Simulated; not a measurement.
Clean, relaxed (111) surface of Pt, space group Fm-3m (No. 225) (top face towards +c; atoms held fixed, by place in the list: 1, 2):

```yaml
crystal:
  lattice:
    - [2.77049, 0.00000, 0.00000]
    - [-1.38524, 2.39931, 0.00000]
    - [0.00000, 0.00000, 23.78628]
  atoms:
    - { symbol: Pt, position: [0.66667, 0.33333, 0.35735] }
    - { symbol: Pt, position: [0.33333, 0.66667, 0.45245] }
    - { symbol: Pt, position: [0.00000, 0.00000, 0.54647] }
    - { symbol: Pt, position: [0.66667, 0.33333, 0.64178] }
```

Level of theory: DFT PBEsol, scalar-relativistic, plane waves, PAW. Plane waves to 420 eV, a k mesh through Γ of 12×12×1 on the computed 4-atom cell and Gaussian smearing (0.10 eV); no spin polarisation. The cell repeats along c with a dipole correction in the vacuum.

B (atom) is adsorbed on the top face, one adsorbate per 6.6 Å², and relaxed from 3 starting sites (fractions of a and b). The adsorption energy is E(slab + adsorbate) − E(slab) − E(free adsorbate, spin-polarised where open-shell). Heights count from the highest slab atom after relaxation. Δφ is the top face's. Δp counts per cell along +c. Bonded neighbours lie within 1.25 times the sum of covalent radii (1.35 for H) and, on that scale, within 12 % of the closest. With the adsorbate the cell is lengthened along c to keep the vacuum.

```json
{"start": "top (Pt) at (0.67, 0.33)", "ends at": "(0.67, 0.33), 1 bonded neighbour (Pt)", "E_ads (eV)": "-4.61", "height (Å)": "1.92", "shortest contact": "B–Pt 1.92 Å", "Δφ (eV)": "+0.52", "Δp (e·Å)": "-0.017"}
{"start": "hollow (Pt-Pt-Pt) at (0.00, 0.00)", "ends at": "(0.00, 0.00), 3 bonded neighbours (Pt)", "E_ads (eV)": "-5.43", "height (Å)": "1.22", "shortest contact": "B–Pt 2.01 Å", "Δφ (eV)": "-1.44", "Δp (e·Å)": "+0.056"}
{"start": "bridge (Pt-Pt) at (0.17, 0.83)", "ends at": "(0.32, 0.68), 3 bonded neighbours (Pt)", "E_ads (eV)": "-5.45", "height (Å)": "1.21", "shortest contact": "B–Pt 2.00 Å", "Δφ (eV)": "-1.53", "Δp (e·Å)": "+0.059"}
```

Among the sites tried, the lowest end comes from the bridge (Pt-Pt) at (0.17, 0.83) start; the hollow (Pt-Pt-Pt) at (0.00, 0.00) start ended within 0.02 eV of it, though not always at the same place; other sites may lie lower.

Each end is the local minimum or symmetric point that its start leads to. The slab is only 6.8 Å thick, so the energies aren't converged with thickness.

The adsorbed runs have no spin polarisation, so weakly bound open-shell ends lie too high.

Wall times, where recorded: PBEsol cell relaxation, 7.7 s on one thread; PBEsol relaxation (4 runs, 4 to 5 atoms), 16 s to 1.7 min each on 2 threads; PBEsol single point, 2.8 min on one thread. They ran on various Intel Xeon processors (where recorded). This isn't a like-for-like benchmark. Some hosts were shared with other jobs. The program was a development build.
